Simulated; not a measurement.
**Convex hull of Si–Bi**

The calculation used DFT PBE, scalar-relativistic, plane waves, PAW. All cells share a 420 eV cutoff and Γ-centred k meshes spaced at most about 0.3 Å⁻¹ (about 0.25 or finer for metals, 2π included). No spin polarisation.

Energies over the elements count from the elements' standard structures at the same level, with no fitted energy shifts.

These are static total energies at zero pressure. These runs have no spin–orbit coupling, which can matter for Bi.

Database cells and invented structures were relaxed alike (other known phases may be missing); the table has the lowest at each composition. The lowest database cell of Si (-0.001) lies slightly below the reference, and the hull starts from that value.

| phase | lowest structure | reached from | V (Å³/atom) | ΔE_f (eV/atom) | above hull (eV/atom) | gap on mesh (eV) |
| --- | --- | --- | --- | --- | --- | --- |
| Si4Bi | C2/m (No. 12) | 5-, 6-connected net, elements by coordination, changed on relaxing | 19.3 | 0.382 | 0.383 | 0.00 |
| Si3Bi | P6/mmm (No. 191) | RuBr3 type (P6_3/mcm), changed on relaxing | 21.8 | 0.590 | 0.590 | 0.00 |
| Si2Bi | I4/mmm (No. 139) | CaC2 type (I4/mmm) | 23.9 | 0.368 | 0.369 | 0.00 |
| SiBi | P4/nmm (No. 129) | litharge type (P4/nmm) | 25.0 | 0.566 | 0.566 | 0.00 |
| SiBi2 | P4/mmm (No. 123) | Hg2Rh type (P4/mmm) | 29.7 | 0.400 | 0.400 | 0.00 |
| SiBi3 | R-3c (No. 167) | AlF3 type (R-3c) | 29.7 | 0.273 | 0.273 | 0.00 |

No compound lies below the elements; the nearest is SiBi3 at 0.273 eV/atom.

SiBi3 in this cell would release 273 meV/atom by parting into 25.0 % Si + 75.0 % Bi (shares of atoms). Si2Bi in this cell would release 0.37 eV/atom by parting into 66.7 % Si + 33.3 % Bi (shares of atoms). Si4Bi in this cell would release 0.38 eV/atom by parting into 80.0 % Si + 20.0 % Bi (shares of atoms). Some candidate types were left out of the draw beforehand, so a known form may be missing.
